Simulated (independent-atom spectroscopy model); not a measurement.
## X-ray reflectivity of Sn / MgO

Simulated: specular X-ray reflectivity by Parratt recursion with Névot-Croce roughness and Henke factors; no beam divergence or background; θ is the grazing angle of incidence, not 2θ. Photon energy 8047.8 eV; layers from the top.

```csv
layer,density (g/cm³),thickness (nm),roughness of its top (nm)
Sn,6.46,9.86,0.68
MgO,3.58,substrate,0.54
```

(θ (°), log₁₀ R): (0.100, -0.03), (0.150, -0.05), (0.200, -0.07), (0.250, -0.11), (0.300, -0.30), (0.350, -0.53), (0.400, -0.83), (0.450, -1.23), (0.500, -1.73), (0.550, -2.27), (0.600, -2.46), (0.650, -2.37), (0.700, -2.34), (0.750, -2.42), (0.800, -2.60), (0.850, -2.87), (0.900, -3.25), (0.950, -3.67), (1.000, -3.76), (1.050, -3.60), (1.100, -3.50), (1.150, -3.51), (1.200, -3.62), (1.250, -3.82), (1.300, -4.14), (1.350, -4.59), (1.400, -4.97), (1.450, -4.81), (1.500, -4.59), (1.550, -4.50), (1.600, -4.53), (1.650, -4.66), (1.700, -4.90), (1.750, -5.29), (1.800, -5.89), (1.850, -6.26), (1.900, -5.82), (1.950, -5.57), (2.000, -5.49), (2.050, -5.54), (2.100, -5.69), (2.150, -5.97), (2.200, -6.43), (2.250, -7.34), (2.300, -7.60), (2.350, -6.83), (2.400, -6.57), (2.450, -6.51), (2.500, -6.57), (2.550, -6.75), (2.600, -7.05), (2.650, -7.56), (2.700, -8.56), (2.750, -8.42), (2.800, -7.82), (2.850, -7.61), (2.900, -7.57), (2.950, -7.65), (3.000, -7.84), (3.050, -8.14)

The reflectivity stays below one half from 0.3° on. Away from its ends the grid shows 6 minima deeper than 0.02 in log₁₀ R, and log₁₀ R is -8.1 at 3.05°.
